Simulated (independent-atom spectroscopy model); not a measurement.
X-ray reflectivity of SiC / SrTiO₃

Calculated: specular X-ray reflectivity by Parratt recursion with Névot-Croce roughness and Henke factors; no beam divergence or background; θ is the grazing angle of incidence, not 2θ. Photon energy 17479.3 eV; layers from the top.

```
 layer  density (g/cm³)  thickness (nm)  roughness of its top (nm)
   SiC             3.11            4.33                       0.22
SrTiO₃             5.12       substrate                       0.76
```

```
θ (°)  log₁₀ R
  0.1    -0.02
 0.15    -0.61
  0.2    -2.01
 0.25    -2.97
  0.3    -3.21
 0.35    -3.15
  0.4    -3.20
 0.45    -3.33
  0.5    -3.52
 0.55    -3.77
  0.6    -4.05
 0.65    -4.32
  0.7    -4.52
 0.75    -4.63
  0.8    -4.69
 0.85    -4.76
  0.9    -4.85
 0.95    -4.96
    1    -5.08
 1.05    -5.21
  1.1    -5.33
 1.15    -5.43
  1.2    -5.53
 1.25    -5.62
  1.3    -5.71
 1.35    -5.80
  1.4    -5.89
 1.45    -5.98
  1.5    -6.07
 1.55    -6.16
  1.6    -6.25
 1.65    -6.33
  1.7    -6.42
 1.75    -6.50
  1.8    -6.59
 1.85    -6.67
  1.9    -6.75
 1.95    -6.84
    2    -6.92
 2.05    -7.01
  2.1    -7.09
 2.15    -7.17
  2.2    -7.26
 2.25    -7.34
  2.3    -7.42
 2.35    -7.51
  2.4    -7.59
 2.45    -7.68
  2.5    -7.76
 2.55    -7.85
```

The reflectivity stays below one half from 0.15° on. Away from its ends the grid shows 1 minimum deeper than 0.02 in log₁₀ R, and log₁₀ R is -7.8 at 2.55°.
